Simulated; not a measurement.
TeO₂:
```yaml
crystal:
  lattice:
    - [4.29518, 0.00000, 0.00000]
    - [0.00000, 4.94037, 0.00000]
    - [0.00000, 0.00000, 8.56497]
  atoms:
    - { symbol: Te, position: [0.36278, 0.02828, 0.60159] }
    - { symbol: Te, position: [0.13722, 0.97172, 0.10159] }
    - { symbol: Te, position: [0.86278, 0.47172, 0.39841] }
    - { symbol: Te, position: [0.63722, 0.52828, 0.89841] }
    - { symbol: O, position: [0.77801, 0.14046, 0.54006] }
    - { symbol: O, position: [0.72199, 0.85954, 0.04006] }
    - { symbol: O, position: [0.27801, 0.35954, 0.45994] }
    - { symbol: O, position: [0.22199, 0.64046, 0.95994] }
    - { symbol: O, position: [0.18055, 0.77099, 0.28528] }
    - { symbol: O, position: [0.31945, 0.22901, 0.78528] }
    - { symbol: O, position: [0.68055, 0.72901, 0.71472] }
    - { symbol: O, position: [0.81945, 0.27099, 0.21472] }
```

Relaxed with PBEsol. Special points in fractions of this cell's reciprocal vectors: Γ (0.000, 0.000, 0.000); X (0.500, 0.000, 0.000); S (0.500, 0.500, 0.000); Y (0.000, 0.500, 0.000); Z (0.000, 0.000, 0.500); U (0.500, 0.000, 0.500); R (0.500, 0.500, 0.500); T (0.000, 0.500, 0.500).

Problem. List the band energies nearest the valence-band maximum at these points for PBEsol (plane waves, PAW).

Solution. In eV from the valence-band maximum; about four levels below and three above (degenerate sets whole), none deeper than 8.9 eV; points with the same levels are listed once.

```json
[
 {"k": "Γ", "below": "-1.11 -1.06 -0.44 -0.06", "above": "3.71 4.17 4.25"},
 {"k": "X", "below": "-0.69 -0.69 -0.21 -0.21", "above": "3.46 3.46 4.71 4.71"},
 {"k": "S", "below": "-0.49 -0.49 -0.41 -0.41", "above": "3.50 3.50 3.77 3.77"},
 {"k": "Y", "below": "-0.89 -0.89 -0.42 -0.42", "above": "3.76 3.76 4.42 4.42"},
 {"k": "Z", "below": "-0.74 -0.74 -0.18 -0.18", "above": "3.37 3.37 4.64 4.64"},
 {"k": "U", "below": "-0.74 -0.74 -0.32 -0.32", "above": "3.71 3.71 3.77 3.77"},
 {"k": "R", "below": "-0.51 -0.51 -0.51 -0.51", "above": "3.84 3.84 3.84 3.84"},
 {"k": "T", "below": "-1.02 -1.02 -0.54 -0.54", "above": "3.89 3.89 4.55 4.55"}
]
```

Space group P2_12_12_1. The workflow started from a Materials Project entry (that database holds measured and hypothetical structures alike); the Crystallography Open Database files this formula in space group No. 19, but the cells were not matched. Whether it is the stable phase at ambient conditions was not checked. The cell was relaxed with PBEsol under the symmetry of its start; its stability against distortions is not shown here. Spin–orbit coupling is left out wherever it is not named.

Potentials: the earlier of the program's two PAW sets. The files were generated under PBE; for other functionals the program regenerates the frozen cores, and for LDA and PBEsol the local potential too.
